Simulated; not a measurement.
Data:

ScOs2 (space group P6_3/mmc)

```cif
data_Os8Sc4
_chemical_formula_sum 'Sc4 Os8'
_space_group_name_H-M_alt 'P 1'
_space_group_IT_number 1
_cell_length_a 5.16582
_cell_length_b 5.16582
_cell_length_c 8.44869
_cell_angle_alpha 90.000
_cell_angle_beta 90.000
_cell_angle_gamma 120.000
loop_
_space_group_symop_operation_xyz
  'x, y, z'
loop_
_atom_site_label
_atom_site_type_symbol
_atom_site_fract_x
_atom_site_fract_y
_atom_site_fract_z
_atom_site_occupancy
Sc1 Sc 0.33333 0.66667 0.43291 1
Sc2 Sc 0.66667 0.33333 0.56709 1
Sc3 Sc 0.66667 0.33333 0.93291 1
Sc4 Sc 0.33333 0.66667 0.06709 1
Os1 Os 0.17322 0.34644 0.75000 1
Os2 Os 0.82678 0.65356 0.25000 1
Os3 Os 0.82678 0.17322 0.25000 1
Os4 Os 0.17322 0.82678 0.75000 1
Os5 Os 0.65356 0.82678 0.75000 1
Os6 Os 0.34644 0.17322 0.25000 1
Os7 Os 0.00000 0.00000 0.00000 1
Os8 Os 0.00000 0.00000 0.50000 1
```

The volume is varied about the relaxed value V₀ at fixed cell shape. The atoms relax within the cell's symmetry.

Calculation: PBEsol (plane waves to 420 eV, PAW, scalar-relativistic). k mesh 9×9×5 (Γ-centred), Fermi-Dirac smearing 0.05 eV. The energy includes the smearing's −TS. Stress and pressure are positive under compression. With the shape held, the modulus is that of even scaling; a crystal free to change shape is softer. ScOs2 is run without spin polarisation. ScOs2 was relaxed with its symmetry unable to fall. Spin-orbit coupling is left out, though Os is heavy. This structure of ScOs2 comes from the Materials Project and wasn't matched to a measured cell, so whether it has been observed is unchecked. The zero of ΔE is the relaxed starting cell.

The scan covers V/V₀ from 0.940 to 1.060 in 11 points.

Problem. What bulk modulus at fixed cell shape B₀ follows from a third-order Birch-Murnaghan fit?

Solution. 254 GPa.

Problem. What is the fitted pressure derivative B₀′?

Solution. 4.5.

(A scan under strain: stresses follow from slopes of the energy per volume, elastic moduli from its curvatures.)
